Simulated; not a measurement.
Values for one crystal, relaxed and computed with an electronic-structure code at the PBEsol level (PAW); other levels are named.

- Volume per atom = 9.28 Å³
- Electronic character = metallic (no gap)
- Formation energy from the elements (no fitted shifts) = -1.06 eV/atom
- Zone-centre stability = no imaginary mode at Γ
- Gap with spin–orbit coupling = none (metallic)
- Highest zone-centre frequency = 908 cm⁻¹
- Bulk modulus (Birch–Murnaghan fit) = 2540 kbar

Problem. Pick the material that matches.
A) ZrTiB4, Pmmm (Ti on 1a, B on 2t, B on 2r, Zr on 1d)
B) HfBN, P-6m2 (Hf on 1a, B on 1d, N on 1f)
C) LaB, rock salt
D) TiSnO, P4/nmm (Ti on 2c, Sn on 2a, O on 2c)

Solution. A, ZrTiB4, Pmmm (Ti on 1a, B on 2t, B on 2r, Zr on 1d)

The start of the workflow was typed in or built on a structure type; neither database checked (COD, Materials Project) lists it. Whether it is the stable phase at ambient conditions was not checked. The PBEsol relaxation kept the symmetry of its start. The run is not spin-polarised. As this level gives no gap, phonon frequencies hold no LO–TO term and depend on the k-mesh and smearing (Fermi–Dirac, 0.1 eV here). The references are the lowest solids computed at this level, not always the standard phases. Scalar-relativistic: spin–orbit coupling is off unless named, which matters more the heavier the elements.

Potentials: the earlier of the program's two PAW sets. The files were generated under PBE; for other functionals the program regenerates the frozen cores, and for LDA and PBEsol the local potential too.
